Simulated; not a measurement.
Al₃V:
```xyz
4
Lattice="-1.8721 1.8721 4.1199 1.8721 -1.8721 4.1199 1.8721 1.8721 -4.1199" Properties=species:S:1:pos:R:3 pbc="T T T"
Al     0.0000     0.0000     4.1199
Al     0.0000     1.8721     2.0600
Al     1.8721     0.0000     2.0600
V      0.0000     0.0000     0.0000
```

Relaxed with r²SCAN. Special points in fractions of this cell's reciprocal vectors: Γ (0.000, 0.000, 0.000); X (0.000, 0.000, 0.500); P (0.250, 0.250, 0.250); N (0.000, 0.500, 0.000); M (0.500, 0.500, -0.500); S (0.302, 0.698, -0.302); S0 (-0.302, 0.302, 0.302); R (-0.103, 0.103, 0.500); G (0.500, 0.500, -0.103).

List the band energies nearest the Fermi level at these points for r²SCAN in a plane-wave PAW code.

In eV from the Fermi level; about four levels below and three above (degenerate sets whole), none deeper than 8.9 eV; points with the same levels are listed once.

```tsv
k	below	above
Γ	-2.00 -1.86 -1.86 -0.07	1.43 1.43 1.80
X	-4.62 -3.56 -2.78 -1.58	1.16 1.34 2.14
P	-5.19 -2.46 -2.46 -1.61	0.49 1.16 1.34
N	-3.42 -1.78 -0.79 -0.22	1.22 1.90 2.11
M	-1.46 -1.46 -0.80 -0.05 -0.05	0.05 2.67 4.91
S	-1.77 -1.28 -1.12 -0.16	1.04 1.67 2.74
R	-4.56 -2.74 -1.91 -1.45	1.17 1.30 1.90
```

Space group I4/mmm. The first step of the workflow began from a Materials Project structure, measured or hypothetical; the Crystallography Open Database copy checked does not list it. With Al and V taken as one species the cell has the higher symmetry I4/mmm, so it may be an ordered model of a mixed-site phase. Whether it is the stable phase at ambient conditions was not checked. Symmetry was held in the r²SCAN relaxation; whether a distortion lowers the energy is not shown. The run is not spin-polarised.

Potentials: the later of the program's two PAW sets.
